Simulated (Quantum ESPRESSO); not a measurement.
# Li$_{6}$Br$_{3}$N (changed cell): field gradients at the nuclei

```yaml
crystal:
  lattice:
    - [0.00000, 4.52231, 4.52231]
    - [4.52231, 0.00000, 4.52231]
    - [4.52231, 4.52231, 0.00000]
  atoms:
    - { symbol: Li, position: [0.71687, 0.71687, 0.28313] }
    - { symbol: Li, position: [0.28313, 0.28313, 0.71687] }
    - { symbol: Li, position: [0.28313, 0.71687, 0.71687] }
    - { symbol: Li, position: [0.71687, 0.28313, 0.28313] }
    - { symbol: Li, position: [0.71687, 0.28313, 0.71687] }
    - { symbol: Li, position: [0.28313, 0.71687, 0.28313] }
    - { symbol: Br, position: [0.25000, 0.25000, 0.25000] }
    - { symbol: Br, position: [0.75000, 0.75000, 0.75000] }
    - { symbol: Br, position: [0.00000, 0.00000, 0.00000] }
    - { symbol: N, position: [0.50000, 0.50000, 0.50000] }
```
The cell was made here from a computed Materials Project entry: Li1 and its equivalents moved by 0.04 Å along (0.00, 0.00, 1.00), space group kept. The parent is Li6Br3N in Fm-3m; whether this form has been observed was not checked. Stability against distortions was not tested.

Computed: field gradients by the PAW reconstruction of the field gradient on a scalar-relativistic PBE ground state (a modified build of Quantum ESPRESSO, JTH datasets), 25 Ha, k-mesh 5×5×5 through Γ.

```
site                         site symmetry  Vzz (a.u.)   η_Q  ∣C_Q∣ (MHz)
---------------------------  -------------  ----------  ----  -----------
Li (atoms 1, 2, 3, 4, 5, 6)            4mm      -0.048  0.00   0.45 (⁷Li)
Br1 (atoms 7, 8)                      -43m           0     –     0 (⁷⁹Br)
Br2 (atom 9)                          m-3m           0     –     0 (⁷⁹Br)
N (atom 10)                           m-3m           0     –      0 (¹⁴N)
```

Quadrupole moments taken as inputs (sizes, barn, from the tables of PySCF and pymatgen): ⁷Li 0.0401, ⁷⁹Br 0.313, ¹⁴N 0.0204.

Principal values are ordered |Vxx| ≤ |Vyy| ≤ |Vzz|, η = (Vxx − Vyy)/Vzz, and C_Q = eQVzz/h is given by its size. Cores are frozen. Against all-electron runs on small test molecules, this scheme's |Vzz| missed by +6 % on Li.
